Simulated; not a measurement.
BeSnN$_{2}$ in space group R-3m (No. 166; Sn on 3b, Be on 3a, N on 6c) at seven volumes, plane-wave PAW PBEsol, shape and atoms relaxed at each. One row is withheld.

| V (Å³/atom) | P (GPa) | gap on the k-mesh (eV) |
|---|---|---|
| 11.217 | 17.55 | 1.94 |
| 11.587 | ? | ? |
| 11.956 | 4.95 | 1.53 |
| 12.326 | 0.00 | 1.33 |
| 12.696 | -4.22 | 1.14 |
| 13.066 | -7.80 | 0.96 |
| 13.436 | -10.82 | 0.78 |

Problem. Fit the shown pressures and predict the withheld one.

Solution. Third-order Birch–Murnaghan: P = (3/2)B₀(x^(7/2) − x^(5/2))[1 + (3/4)(B′ − 4)(x − 1)] with x = (V₀/V)^(2/3). Least squares on the six rows gives V₀ = 12.326 Å³/atom, B₀ = 151.6 GPa, B′ = 4.36. At V = 11.587, x = 1.0421 and P = 10.73 GPa. The run itself gave 10.76 GPa.

Problem. Do the same for the gap.

Solution. A parabola in y = ln(V/V₀) gives E_g = 1.33 + (-6.4)y + (0)y² eV; at y = -0.0618 that is 1.73 eV. The run gave 1.73 eV.

The start of the workflow was typed in or built on a structure type; neither database checked (COD, Materials Project) lists it. Its standing as an ambient phase is unchecked. Symmetry was held in the PBEsol relaxation; whether a distortion lowers the energy is not shown. Scalar-relativistic: spin–orbit coupling is off unless named, which matters more the heavier the elements.

Potentials: the later of the program's two PAW sets.
